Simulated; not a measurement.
HfO$_{2}$:
```cif
data_Hf4O8
_chemical_formula_sum 'Hf4 O8'
_space_group_name_H-M_alt 'Pnma'
_space_group_IT_number 62
_space_group_name_Hall '-P 2ac 2n'
_cell_length_a 5.48560
_cell_length_b 3.25586
_cell_length_c 6.39694
_cell_angle_alpha 90.000
_cell_angle_beta 90.000
_cell_angle_gamma 90.000
loop_
_atom_site_label
_atom_site_type_symbol
_atom_site_symmetry_multiplicity
_atom_site_Wyckoff_symbol
_atom_site_fract_x
_atom_site_fract_y
_atom_site_fract_z
_atom_site_occupancy
Hf1 Hf 4 c 0.25433 0.25000 0.38669 1
O1 O 4 c 0.02504 0.25000 0.66146 1
O2 O 4 c 0.14070 0.25000 0.07344 1
```

Relaxed at zero pressure with LDA in a plane-wave PAW code.

Task: The volume is raised by 6 % and shape and atoms relax at that volume. What pressure results, and how do the axes share the change?

Result: -13.3 GPa; a 1.2 %, b 2.7 %, c 2.1 %; the energy rises by 26 meV/atom.

Task: The gap sampled on the k-mesh is 3.24 eV before. And after?

Result: 3.36 eV.

Task: Give the new structure.

Result: 
Space group Pnma (No. 62); a = 5.5497 Å, b = 3.3422 Å, c = 6.5292 Å, α = 90.00°, β = 90.00°, γ = 90.00°

```tsv
atom	site	symmetry	x	y	z
Hf	4c	.m.	0.2500	0.2500	0.3940
O	4c	.m.	0.0179	0.2500	0.6558
O	4c	.m.	0.1384	0.2500	0.0783
```

The phase is kept; no other phase was compared at this pressure.

The first step of the workflow began from a Materials Project structure, measured or hypothetical; the Crystallography Open Database copy checked does not list it. It is not the phase usual at ambient conditions (monoclinic, space group No. 14). The cell was relaxed with LDA under the symmetry of its start; of distortions, only those at the zone centre were tested. No spin polarisation was allowed. Scalar-relativistic: spin–orbit coupling is off unless named, which matters more the heavier the elements.

Potentials: the later of the program's two PAW sets.
